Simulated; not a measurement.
# Tunnel barriers from complex bands

A short materials screen. The current through a thin insulator falls as exp(−2kd), with k the slowest decay constant of states in the gap.

The reference row is sapphire. The Fermi level is put at mid-gap. Of the planes computed for each crystal, the one with the slowest decay is listed. Wanted: the thickness for 8 decades of attenuation, and how many decades a 1.5 nm film gains over the reference.

Computed with a plane-wave PAW program. plane, in the cell as filed, gap, decay constant k, slowest state: r²SCAN, complex band structure, on cells taken as filed or relaxed beforehand.

Model: decades per nm = 2k × 10 Å/ln 10 = 8.686 k; thickness = 8/(decades per nm); extra decades of a 1.5 nm film = 1.5 × (row − reference).

```csv
crystal,"plane, in the cell as filed",gap on the mesh (eV),k at mid-gap (1/Å),planes computed,slowest state,decades per nm,thickness (nm),decades beyond the reference
MgF2 (rutile),(111),8.08,0.563,1,at Γ,4.890,1.64,2.2
"SiO2 (P2₁, mP12)",(001),6.34,0.516,3,at Γ,4.482,1.78,1.6
monoclinic HfO2,(100),4.64,0.364,3,at Γ,3.162,2.53,−0.4
"Al2O3 (Pbcn, oP20)",(110),6.20,0.377,1,at Γ,3.275,2.44,−0.2
ZrO2 (Pca2₁),(100),4.40,0.402,3,at Γ,3.492,2.29,0.1
"sapphire (α-Al2O3), reference",(001),6.77,0.391,3,at Γ,3.396,2.36,0.0
SnO2 (rutile),(001),1.72,0.182,4,at Γ,1.581,5.06,−2.7
```

No claim is made that these are known or stable phases: SiO2 (P2₁, mP12); Al2O3 (Pbcn, oP20). Over 15 meV/atom above the lowest phase of their formula at hand: ZrO2 (17 meV/atom, r²SCAN). Cells under pressure at the level used (negative: too large): monoclinic HfO2 4 GPa, Al2O3 (Pbcn, oP20) −7 GPa, sapphire −7 GPa. Spin–orbit coupling is left out unless named; it moves the gap of monoclinic HfO2, ZrO2, SnO2 by under 0.05 eV.

Arithmetic for SnO2:

1. decades per nm: 8.686 × 0.182 = 1.581
2. thickness: 8/1.581 = 5.06 nm
3. decades beyond the reference: 1.5 × (1.581 − 3.396) = −2.7

Worked for sapphire:

decades per nm: 8.686 × 0.391 = 3.396; thickness: 8/3.396 = 2.36 nm.

In order of decades per nm, highest first: MgF2 (4.890 ± 0.29), SiO2 (P2₁, mP12) (4.482 ± 0.27), ZrO2 (3.492 ± 0.21) ≈ sapphire (3.396 ± 0.20) ≈ Al2O3 (Pbcn, oP20) (3.275 ± 0.20) ≈ monoclinic HfO2 (3.162 ± 0.19), SnO2 (1.581 ± 0.095). The ± follows from allowances picked for this note (decay constant k 6 %), carried to first order and added in quadrature; ≈ joins neighbours closer than their two ± added in quadrature. At the edge of that rule, so that a last digit could turn the call: MgF2 and SiO2 (P2₁, mP12). 2 of the 6 others clearly beat the reference on this figure.

Decay constant k rises with gap in these rows (rank correlation 0.71 over 7 rows). The usual reason: in a two-band picture k at mid-gap grows as the square root of gap times mass.

The gaps are the functional's own, as a rule smaller than measured ones, and k shrinks with them; planes not computed could decay more slowly; interface matching and symmetry filtering by the electrodes are not included. Where several phases of a formula are at hand, those over 0.1 eV/atom above the lowest were not drawn (by r²SCAN where it compared them, else by the largest value; a layered or molecular lowest phase counts only with a dispersion term); other phases could lie lower still. Crystals of Pb, Bi, Tl or Hg, those whose gap spin–orbit coupling moves by over 0.3 eV, and those of Te, I or Sb with no such test at hand were not drawn. Values belong to the structures named, which need not be the stable ones; other polymorphs differ. The rows are a sample and no shortlist: familiar crystals first, some related and some not, whatever their agreement with measurement; tables with many equal figures were not kept. Limits of the draw: gap over 1 eV, no layered crystals, primitive or conventional cells alone; no unfamiliar magnets, and cubic perovskites only if shown or known to be stable. As a rule kept out of such tables: 4f compounds, open-shell compounds run without a Hubbard term, cells found unstable in the tests at hand, cells close to a higher symmetry, and runs set to a pressure or over 12 % in volume from the crystal's fullest run.
